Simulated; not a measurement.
The cell whose phonons are given is a generated cell of Mo: the first start was made by placing the elements on the sites of a structure type, and the end was not matched to a known phase here, so it may be hypothetical. Known forms of Mo include space group No. 229.

Phonons of a relaxed structure of Mo by density-functional perturbation theory (low response-accuracy setting, no LO–TO term) at Γ and zone-boundary points with q components 0 or ½ of the primitive reciprocal vectors. All values below come from PBEsol (plane waves to 420 eV, PAW, scalar-relativistic). Γ-centred k-mesh 12×12×18, Fermi–Dirac smearing 0.05 eV. The values are rounded to 5 cm⁻¹; in metals and narrow-gap cells they move by 10 % and more with mesh and smearing.

```xyz
3
Lattice="4.6213 0.0000 0.0000 -2.3106 4.0021 0.0000 0.0000 0.0000 2.5333" Properties=species:S:1:pos:R:3 pbc="T T T"
Mo     0.0000     0.0000     0.0000
Mo     0.0000     2.6681     1.2666
Mo     2.3106     1.3340     1.2666
```

Space group P6/mmm (No. 191).

```json
[
 {"q": "Γ", "wavenumbers (cm⁻¹; i marks imaginary)": "205i, 80i, 0 (×3), 190 (×2), 200 (×2)"},
 {"q": "M (½, 0, 0)", "wavenumbers (cm⁻¹; i marks imaginary)": "175i, 135i, 60, 70, 80, 105, 195, 200, 245"},
 {"q": "A (0, 0, ½)", "wavenumbers (cm⁻¹; i marks imaginary)": "45 (×2), 145, 160 (×2), 185, 215 (×2), 230"},
 {"q": "L (½, 0, ½)", "wavenumbers (cm⁻¹; i marks imaginary)": "80i, 55, 105, 140, 155, 170, 195 (×2), 260"}
]
```

It is dynamically unstable: imaginary modes at Γ (205i cm⁻¹), M (½, 0, 0) (175i cm⁻¹), L (½, 0, ½) (80i cm⁻¹).

Following the mode at Γ: The pattern moves Mo by 1.00 (largest amplitude of each element, relative to the largest of all) and lowers the symmetry to P-3m1 (No. 164) in a cell of 3 atoms. On relaxation it does not go back: it reaches Im-3m (No. 229), bcc (W type), 0.41 eV/atom below the parent; volume -1.9 %.

Mo is modelled in the cubic space group Im-3m (No. 229), the bcc (W type) structure, Pearson symbol cI2. Cell: a = b = c = 3.1297 Å, α = β = γ = 90.00°. Mo on 2a is surrounded by 8 Mo at 2.710 Å and 6 Mo at 3.130 Å. (Neighbours: up to the widest gap in distance over summed covalent radii, below 1.35, at either atom.)
(The calculation used a cell of 1 atom; values per cell refer to that cell.)

Following the mode at M (½, 0, 0): The pattern moves Mo by 1.00 (largest amplitude of each element, relative to the largest of all) and lowers the symmetry to Pmmn (No. 59) in a cell of 6 atoms. On relaxation it does not go back: it reaches Pmmn (No. 59), 0.26 eV/atom below the parent; volume -1.0 %.

Mo has the orthorhombic space group Pmmn, origin choice 1 (No. 59), Pearson symbol oP6. Conventional cell: a = 4.422 Å, b = 7.908 Å, c = 2.654 Å, α = β = γ = 90.00°. Mo1 on 2a has 8 Mo at 2.654–2.762 Å and 6 Mo at 3.106–3.158 Å. Mo2 on 4e has 8 Mo at 2.654–2.762 Å and 5 Mo at 3.106–3.158 Å. (Neighbours: up to the widest gap in distance over summed covalent radii, below 1.35, at either atom.)

No spin polarisation in the result.
